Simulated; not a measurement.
With PBEsol (plane waves, PAW), HfO$_{2}$ in the tetragonal phase (P4_2/nmc; Hf on 2a, O on 4d) relaxes to a = 3.567 Å, c = 5.166 Å. Against the elements it lies at -3.48 eV/atom, with no fitted shifts.

It is gapped at this level: 4.57 eV (indirect). The valence maximum lies at A and the conduction minimum at Γ. The screened hybrid HSE06 puts the gap at 6.34 eV. Gap from PBEsol with spin–orbit coupling: 4.57 eV. Electrons at the band edge weigh 0.79, 0.79, 0.99 mₑ (principal values).

An equation-of-state fit gives a bulk modulus of 193 GPa. The relaxed-ion elastic constants in GPa are C11 = 388, C12 = 240, C13 = 73.1, C33 = 321, C44 = 24.1, C66 = 179. The elastic constants imply a Debye temperature near 385 K. Perturbation theory gives ε∞ = 5.35 (xx = yy), 4.85 (zz). Born charges are Hf +5.31, O -2.66 e.

This is a known high-temperature phase of the composition, computed here at zero pressure and temperature. The PBEsol relaxation kept the symmetry of its start; whether a distortion lowers the energy is not shown. No spin polarisation was allowed. The references are the lowest solids computed at this level, not always the standard phases (solids in place of the gases). Scalar-relativistic: spin–orbit coupling is off unless named, which matters more the heavier the elements.

Potentials: the later of the program's two PAW sets.
